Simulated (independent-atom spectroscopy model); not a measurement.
X-ray reflectivity of Ta / SrTiO₃

Simulated: specular X-ray reflectivity by Parratt recursion with Névot-Croce roughness and Henke factors; no beam divergence or background; θ is the grazing angle of incidence, not 2θ. Photon energy 10000 eV; layers from the top.

| layer | density (g/cm³) | thickness (nm) | roughness of its top (nm) |
| --- | --- | --- | --- |
| Ta | 15.18 | 46.7 | 0.46 |
| SrTiO₃ | 5.12 | substrate | 0.94 |

(θ (°), log₁₀ R): (0.070, -0.03), (0.090, -0.04), (0.110, -0.04), (0.130, -0.05), (0.150, -0.06), (0.170, -0.07), (0.190, -0.08), (0.210, -0.10), (0.230, -0.11), (0.250, -0.13), (0.270, -0.15), (0.290, -0.17), (0.310, -0.20), (0.330, -0.25), (0.350, -0.31), (0.370, -0.43), (0.390, -0.60), (0.410, -0.79), (0.430, -0.96), (0.450, -1.10), (0.470, -1.23), (0.490, -1.37), (0.510, -1.44), (0.530, -1.60), (0.550, -1.66), (0.570, -1.72), (0.590, -1.89), (0.610, -1.90), (0.630, -1.96), (0.650, -2.13), (0.670, -2.13), (0.690, -2.16), (0.710, -2.34), (0.730, -2.36), (0.750, -2.34), (0.770, -2.50), (0.790, -2.59), (0.810, -2.52), (0.830, -2.62), (0.850, -2.78)

The reflectivity stays below one half from 0.35° on. Away from its ends the grid shows 2 minima deeper than 0.02 in log₁₀ R, and log₁₀ R is -2.8 at 0.85°. Above the critical angle this step would barely resolve the fastest fringes.
